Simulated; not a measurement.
MoS$_{2}$ (3R-MoS2 type, space group R3m)

```xyz
3
Lattice="1.5578 0.8994 5.7855 -1.5578 0.8994 5.7855 0.0000 -1.7988 5.7855" Properties=species:S:1:pos:R:3 pbc="T T T"
Mo     0.0000     0.0000     0.0007
S      0.0000     0.0000    13.1296
S      0.0000     0.0000    10.0110
```

In this cell atom 3 (S, nearest neighbour Mo at 2.381 Å; its periodic images, 3.1 Å or more away, move with it) is moved by u·(1.000, 0.000, 0.000) + v·(0.000, 0.000, 1.000); the rest is frozen.

All values below come from PBEsol-D3(BJ) (plane waves to 420 eV, PAW, scalar-relativistic). k mesh 10×10×10 (Γ-centred), Fermi-Dirac smearing 0.05 eV. Energies are smeared free energies. Points where atoms come too close for the PAW data are left out (x in tables, blank in figures). As the smearing reaches across the gap at some points, energies and forces of such displacements shift with the k mesh and the smearing. MoS2 is run without spin polarisation. MoS2 was relaxed with its symmetry unable to fall. This is one of several known forms of MoS2; the measured ambient cells at hand have space group No. 194. The last digit holds for this mesh only.

Changes of ΔE (eV/cell) from the point u = 0.000 Å, v = 0.000 Å when one coordinate moves alone (two changes are said to add if the coupling is within 5 % of the smaller one, nearly so within 20 %):

```tsv
point	change
u = 0.000 Å, v = -0.600 Å	1.9124
u = 0.000 Å, v = -0.300 Å	0.6350
u = -0.600 Å, v = 0.000 Å	1.7456
u = -0.300 Å, v = 0.000 Å	0.4667
u = 0.300 Å, v = 0.000 Å	0.4667
u = 0.600 Å, v = 0.000 Å	1.7456
u = 0.000 Å, v = 0.300 Å	0.9960
u = 0.000 Å, v = 0.600 Å	4.0594
```

Problem. Do the two effects add at u = 0.300 Å, v = -0.300 Å? Give the computed change.

Solution. The sum of the single changes is 0.4667 + (0.6350) = 1.1017; the calculation gives 0.8623, so the coupling contributes -0.2394 (over 20 % of the smaller single change, not additive).

Problem. What is the change at u = 0.300 Å, v = -0.600 Å, where both move, and how far is it from the sum?

Solution. The sum of the single changes is 0.4667 + (1.9124) = 2.3791; the calculation gives 2.0079, so the coupling contributes -0.3712 (over 20 % of the smaller single change, not additive).

Problem. Do the two effects add at u = -0.600 Å, v = -0.600 Å? Give the computed change.

Solution. The sum of the single changes is 1.7456 + (1.9124) = 3.6580; the calculation gives 2.2496, so the coupling contributes -1.4084 (over 20 % of the smaller single change, not additive).

(For displaced atoms, the force is minus the slope of the energy, and its curvature is a force constant, which sets phonon frequencies.)
